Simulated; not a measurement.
## Ba-135 nuclear quadrupole resonance in Ba2H3NO6

Cell: a measured structure from the Crystallography Open Database (COD) whose atoms were relaxed with PBE, the cell held.

Space group P-62m (No. 189); a = 6.9069, c = 3.8028 Å, γ = 120.00°.

| site | Wyckoff | site symmetry | x | y | z |
| --- | --- | --- | --- | --- | --- |
| Ba | 2c | -6.. | 0.3333 | 0.6667 | 0.0000 |
| H | 3g | m2m | 0.3076 | 0.0000 | 0.5000 |
| N | 1a | -62m | 0.0000 | 0.0000 | 0.0000 |
| O7 | 3f | m2m | 0.1827 | 0.1827 | 0.0000 |
| O10 | 3g | m2m | 0.4484 | 0.0000 | 0.5000 |

One atom of each set is listed.

The numbers come from a DFT calculation (r2SCAN, plane waves and PAW, scalar-relativistic, 500 eV cutoff, Γ-centred 4×4×6 k-points, Fermi–Dirac smearing 0.02 eV).

Ba-135: I = 3/2, Q = 153.0 mb (year-2017 value). Static lattice, zero field.

Problem. At which frequencies do the Ba-135 NQR lines lie?

Solution. For I = 3/2 there is one line, ν = (|C_Q|/2)(1 + η²/3)^½.

| site | atoms | V_zz (10²¹ V/m²) | C_Q (MHz) | η | line frequencies (MHz) |
| --- | --- | --- | --- | --- | --- |
| Ba | 2 | -7.54 | -27.9 | 0.00 | 13.9 |

Problem. And for ¹³⁷Ba (I = 3/2, Q = 236.0 mb) on Ba?

Solution. C_Q scales with Q to -43.0 MHz, with lines at 21.5 MHz.

An axis of threefold or higher order runs through Ba, so V_zz lies along it and η is zero.

The largest force is 0.6 eV/Å, so the atoms aren't at the calculated equilibrium and relaxing them would move these values. Without spin–orbit coupling (the program notes it for Ba) the gradients can shift by some per cent, and by up to a factor of two, as the program warns. The entry's hydrogen positions were far off; the other atoms hardly move on relaxation.

The run took 25 s of wall time (25 s of CPU time) and 0.85 GiB at its peak, on 1 thread of Intel Xeon 6975P-C (Granite Rapids) (x86_64; 44 cores open to the job, memory cap 2.5 GiB, no GPU), a shared host with a load of 0.7 a core.
